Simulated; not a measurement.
B2O3 in space group P3_121 (No. 152; B on 6c, O on 6c, O on 3a) at seven volumes, the unnamed program at the PBEsol level (PAW), shape and atoms relaxed at each. One row is withheld.

| V (Å³/atom) | P (GPa) | gap on the k-mesh (eV) |
|---|---|---|
| 8.318 | 4.89 | 6.52 |
| 8.592 | 2.86 | 6.49 |
| 8.866 | ? | ? |
| 9.140 | 0.01 | 6.38 |
| 9.414 | -0.92 | 6.32 |
| 9.689 | -1.58 | 6.26 |
| 9.963 | -2.06 | 6.20 |

Task: Fit the shown pressures and predict the withheld one.

Result: Third-order Birch–Murnaghan: P = (3/2)B₀(x^(7/2) − x^(5/2))[1 + (3/4)(B′ − 4)(x − 1)] with x = (V₀/V)^(2/3). Least squares on the six rows gives V₀ = 9.144 Å³/atom, B₀ = 35.17 GPa, B′ = 8.47. At V = 8.866, x = 1.0208 and P = 1.24 GPa. The run itself gave 1.24 GPa.

Task: Do the same for the gap.

Result: A parabola in y = ln(V/V₀) gives E_g = 6.38 + (-1.8)y + (-3)y² eV; at y = -0.0309 that is 6.43 eV. The run gave 6.43 eV.

The first step of the workflow began from a Materials Project structure, measured or hypothetical; the Crystallography Open Database files this formula in space group No. 152, but the cells were not matched. Its standing as an ambient phase is unchecked. The PBEsol relaxation kept the symmetry of its start; its stability against distortions is not shown here.

Potentials: the later of the program's two PAW sets.
